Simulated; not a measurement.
## Data sheet: Sr2RuO4 (DFT)

Sr$_{2}$RuO$_{4}$:
```
CELL_PARAMETERS angstrom
     -1.91497     1.91497     6.34194
      1.91497    -1.91497     6.34194
      1.91497     1.91497    -6.34194
ATOMIC_POSITIONS crystal
  Sr 0.35259 0.35259 0.00000
  Sr 0.64741 0.64741 0.00000
  Ru 0.00000 0.00000 0.00000
  O  0.83731 0.83731 0.00000
  O  0.16269 0.16269 0.00000
  O  0.50000 0.00000 0.50000
  O  0.00000 0.50000 0.50000
```

Space group I4/mmm (No. 139); conventional cell a = b = 3.830 Å, c = 12.684 Å, α = β = γ = 90.00°.

Method: DFT-PBEsol with PAW potentials. The cell and atoms are relaxed at this level. Other levels are named where they apply.

### Cell and energy

* **Volume per atom**: 13.29 Å³
* **Density**: 6.07 g/cm³
* **Formation energy from the elements (no fitted shifts)**: -2.16 eV/atom

### Electronic structure

- Electronic character: metallic (no gap)
- Density of states at the Fermi level: 0.49 states/eV per atom (mean over ±0.08 eV)
- Gap with spin–orbit coupling: none (metallic)

### Magnetism

- Magnetic order = non-magnetic (starting moments vanished)

### Mechanics

Bulk modulus (Birch–Murnaghan fit): 149 GPa
Pressure derivative B′: 4.9
Elastic constants (relaxed ions, GPa): C11 = 264, C12 = 139, C13 = 76.2, C33 = 256, C44 = 64.3, C66 = 59.0
Mechanical stability: stable (all eigenvalues of C positive)
Hill bulk and shear moduli: 151 and 68.9 GPa
Young's modulus: 179 GPa
Poisson's ratio: 0.30
Debye temperature from the elastic constants: 473 K

### Phonons

* **Highest zone-centre frequency**: 706 cm⁻¹
* **Zone-centre stability**: no imaginary mode at Γ

The workflow started from a Materials Project entry (that database holds measured and hypothetical structures alike); the Crystallography Open Database files this formula in space group No. 139, but the cells were not matched. Whether it is the stable phase at ambient conditions was not checked. The PBEsol relaxation kept the symmetry of its start. The workflow began spin-polarised and lost its moments. As this level gives no gap, shear constants depend on the k-mesh and smearing (Fermi–Dirac, 0.1 eV here). As this level gives no gap, phonon frequencies hold no LO–TO term and depend on the k-mesh and smearing (Fermi–Dirac, 0.1 eV here). The references are the lowest solids computed at this level, not always the standard phases (solids in place of the gases). Scalar-relativistic: spin–orbit coupling is off unless named, which matters more the heavier the elements.

Potentials: the later of the program's two PAW sets.
